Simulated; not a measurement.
## AlB2-type RaGe2

The computed numbers are results of PBEsol, scalar-relativistic (no spin polarisation) in a plane-wave PAW code at 600 eV, 8×8×6 k-mesh, Gaussian smearing of 0.05 eV. The datasets are the program's generated set soft_2.

```cif
data_structure
_symmetry_space_group_name_H-M 'P6/mmm'
_symmetry_Int_Tables_number 191
_cell_length_a 4.4927
_cell_length_b 4.4927
_cell_length_c 4.9858
_cell_angle_alpha 90.000
_cell_angle_beta 90.000
_cell_angle_gamma 120.000
_cell_volume 87.15
loop_
_atom_site_label
_atom_site_type_symbol
_atom_site_symmetry_multiplicity
_atom_site_Wyckoff_symbol
_atom_site_fract_x
_atom_site_fract_y
_atom_site_fract_z
_atom_site_occupancy
Ra1 Ra 1 a 0.00000 0.00000 0.00000 1
Ge1 Ge 2 d 0.33333 0.66667 0.50000 1
```

The cell came from substitution into a structure type; whether the compound takes it is for experiment to say.

The cell above was scaled in volume, and shape and atoms were relaxed at each volume within its symmetry. Energies are counted from the cell above.

The cell is relaxed to zero pressure at this level.

```
V (Å³/atom)  ΔE (meV/atom)  P (GPa)
      27.89              ?        ?
      28.47            1.4      0.8
      29.05            0.0      0.0
      29.63            1.4     -0.7
      30.21            5.3     -1.4
```

Task: Fill in the withheld row.

Result: ΔE (meV/atom): 6.2, P (GPa): 1.8.

Task: What do the points give for the equilibrium volume, the bulk modulus and its pressure derivative (third-order Birch–Murnaghan)?

Result: V0 = 29.04 Å³/atom, B0 = 40 GPa, B0′ isn't fixed: the energies give 5.8, and a fit of the pressures differs by over 0.35.

B0·V0 = 39.7 GPa × 29.04 Å³ = 7.19 eV/atom sets the scale: near the minimum ΔE ≈ ½ B0 V0 x², with x = V/V0 − 1, and a pressure of 0.4 GPa squeezes the volume by about 1 %. At the ends of the curve: x = −4.0 % predicts 5.7 meV/atom and the run gives 6.2; x = +4.0 % predicts 5.9 meV/atom and the run gives 5.3. Compression costs more and expansion less than the parabola says, since the crystal stiffens as it shrinks; B0′ measures that.

These numbers lack spin–orbit coupling. The run is a metal.

Wall times with 3 atoms in the input, where recorded: PBEsol fixed-volume relaxation (4 runs), 12 to 13 s each; PBEsol single point, 22 s. They ran on 4 threads (processor not recorded). Each time covers all that its run computed. The program was a development build.
